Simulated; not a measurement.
In the unnamed program at the PBEsol level (PAW), YPd$_{3}$ in the Cu3Au type structure (Pm-3m) relaxes to a = 4.057 Å. Pd has 12 nearest neighbours from 2.87 Å (cuboctahedral). Its formation energy from the elements is -0.86 eV/atom, with no fitted shifts.

Electronic character: metallic (no gap). Gap from PBEsol with spin–orbit coupling: none (metallic).

An equation-of-state fit gives a bulk modulus of 146 GPa. The relaxed-ion elastic constants in GPa are C11 = 204, C12 = 118, C44 = 79.7. The elastic constants imply a Debye temperature near 323 K. The highest mode at Γ lies at 191 cm⁻¹.

The workflow started from a Materials Project entry (that database holds measured and hypothetical structures alike); the Crystallography Open Database files this formula in space group No. 221, but the cells were not matched. Its standing as an ambient phase is unchecked. The cell was relaxed with PBEsol under the symmetry of its start; of distortions, only those at the zone centre were tested. The run is not spin-polarised. As this level gives no gap, shear constants depend on the k-mesh and smearing (Fermi–Dirac, 0.1 eV here). As this level gives no gap, phonon frequencies hold no LO–TO term and depend on the k-mesh and smearing (Fermi–Dirac, 0.1 eV here). The references are the lowest solids computed at this level, not always the standard phases. Scalar-relativistic: spin–orbit coupling is off unless named, which matters more the heavier the elements.

Potentials: the later of the program's two PAW sets.
